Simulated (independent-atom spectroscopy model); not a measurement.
X-ray reflectivity of Zr / MgO

Model calculation of the specular X-ray reflectivity by Parratt recursion with Névot-Croce roughness and Henke factors; no beam divergence or background; θ is the grazing angle of incidence, not 2θ. Photon energy 10000 eV; layers from the top.

| layer | density (g/cm³) | thickness (nm) | roughness of its top (nm) |
| --- | --- | --- | --- |
| Zr | 6.4 | 35.6 | 0.6 |
| MgO | 3.58 | substrate | 0.54 |

(θ (°), log₁₀ R): (0.070, -0.01), (0.090, -0.01), (0.110, -0.02), (0.130, -0.02), (0.150, -0.02), (0.170, -0.03), (0.190, -0.03), (0.210, -0.04), (0.230, -0.05), (0.250, -0.08), (0.270, -0.16), (0.290, -0.76), (0.310, -0.71), (0.330, -1.19), (0.350, -1.40), (0.370, -1.22), (0.390, -1.57), (0.410, -2.03), (0.430, -1.72), (0.450, -1.72), (0.470, -2.12), (0.490, -2.45), (0.510, -2.13), (0.530, -2.09), (0.550, -2.40), (0.570, -2.85), (0.590, -2.58), (0.610, -2.41), (0.630, -2.57), (0.650, -3.04), (0.670, -3.09), (0.690, -2.78), (0.710, -2.76), (0.730, -3.06), (0.750, -3.51), (0.770, -3.25), (0.790, -3.03), (0.810, -3.12), (0.830, -3.52), (0.850, -3.80)

The reflectivity stays below one half from 0.29° on. Away from its ends the grid shows 7 minima deeper than 0.02 in log₁₀ R, and log₁₀ R is -3.8 at 0.85°.
